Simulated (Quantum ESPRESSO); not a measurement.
```yaml
crystal:
  lattice:
    - [-2.89669, 2.89669, 6.07995]
    - [2.89669, -2.89669, 6.07995]
    - [2.89669, 2.89669, -6.07995]
  atoms:
    - { symbol: Na, position: [0.00000, 0.00000, 0.00000] }
    - { symbol: Na, position: [0.75000, 0.25000, 0.50000] }
    - { symbol: La, position: [0.25000, 0.75000, 0.50000] }
    - { symbol: La, position: [0.50000, 0.50000, 0.00000] }
    - { symbol: S, position: [0.48692, 0.98692, 0.50000] }
    - { symbol: S, position: [0.73692, 0.73692, 0.00000] }
    - { symbol: S, position: [0.26308, 0.26308, 0.00000] }
    - { symbol: S, position: [0.01308, 0.51308, 0.50000] }
```
The geometry is a computed Materials Project entry, not a measured one. It is NaLaS2 in I4₁/amd; whether this form has been observed was not checked. Stability against distortions was not tested. The run has no spin polarisation.

A lattice sum over point charges, one formal value an element (Na +1, La +3, S -2), with no Sternheimer factor, costs far less than a self-consistent run. Taken along the main axis of each site's self-consistent tensor, it gives:

```json
[
 {"site": "Na (atoms 1, 2)", "V along that axis, point charges (a.u.)": "0.007"},
 {"site": "La (atoms 3, 4)", "V along that axis, point charges (a.u.)": "0.003"},
 {"site": "S (atoms 5, 6, 7, 8)", "V along that axis, point charges (a.u.)": "-0.030"}
]
```

### Question
How do the values of a PBE PAW density (pw.x of a modified build of Quantum ESPRESSO, JTH datasets) with the all-electron reconstruction of Petrilli and co-workers compare?

### Answer
| site | Vzz, PAW (a.u.) | PAW over point charges |
|---|---|---|
| Na | 0.081 | 11 |
| La | -0.399 | – |
| S | 0.064 | -2.1 |
Along that axis the sign differs on S.  Cores are frozen. Against all-electron runs on small test molecules, this scheme's |Vzz| missed by −3 % on S. Na, La had no test against all-electron runs. Spin–orbit coupling is left out, a limit on La.
